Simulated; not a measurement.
Cs (fcc (Cu type)) was relaxed and computed twice (plane waves, PAW), once with PBE and once with PBE+D3(BJ).

|  | run 1 | run 2 |
|---|---|---|
| cell | a = 7.7600 Å, b = 7.7600 Å, c = 7.7600 Å, α = 90.00°, β = 90.00°, γ = 90.00° | a = b = c = 7.6078 Å, α = β = γ = 90.00° |

**Question.** Which run used which functional?

**Answer.** Run 1 is PBE, run 2 is PBE+D3(BJ).

Not the usual ambient phase: Cs, fcc (Cu type). All cells were relaxed under the symmetry of their starts (and spin orders); stability against distortions was not tested throughout. Scalar-relativistic: spin–orbit coupling is off unless named, which matters more the heavier the elements.

Potentials: the later of the program's two PAW sets.

The program is a plane-wave DFT code.
